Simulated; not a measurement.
Sb:
```
Sb
1.0
    2.18762     1.26302     3.84556
   -2.18762     1.26302     3.84556
    0.00000    -2.52605     3.84556
Sb
2
Cartesian
  0.00000   0.00000   3.08394
  0.00000   0.00000   8.45273
```

Relaxed with PBE. Special points in fractions of this cell's reciprocal vectors: Γ (0.000, 0.000, 0.000); T (0.500, 0.500, 0.500); H2 (0.761, 0.239, 0.500); H0 (0.500, -0.239, 0.239); L (0.500, 0.000, 0.000); S0 (0.369, -0.369, 0.000); S2 (0.631, 0.000, 0.369); F (0.500, 0.000, 0.500).

Problem. List the band energies nearest the Fermi level at these points for PBE in a plane-wave PAW code.

Solution. In eV from the Fermi level; about four levels below and three above (degenerate sets whole), none deeper than 8.9 eV; points with the same levels are listed once.

```json
[
 {"k": "Γ", "below": "-5.13 -2.00 -1.73 -1.73", "above": "1.93 2.54 2.54"},
 {"k": "T", "below": "-8.76 -1.29 -1.29 -0.57", "above": "0.20 0.20 1.02"},
 {"k": "H2", "below": "-4.72 -4.57 -0.82", "above": "0.66 4.50 4.56"},
 {"k": "L", "below": "-1.92 -1.84 -0.33 -0.26", "above": "0.18 0.57 7.42"},
 {"k": "S0", "below": "-5.00 -3.01 -2.84", "above": "2.65 2.92 4.21"},
 {"k": "F", "below": "-8.00 -5.15 -3.56 -3.47", "above": "1.62 4.60 5.27"}
]
```

Space group R-3m (A7 (α-As type)). Symmetry was held in the PBE relaxation. The Fermi level of a semimetal is unsure by some 0.05 eV on such meshes. Scalar-relativistic: spin–orbit coupling is off unless named, which matters more the heavier the elements.

Potentials: the earlier of the program's two PAW sets.
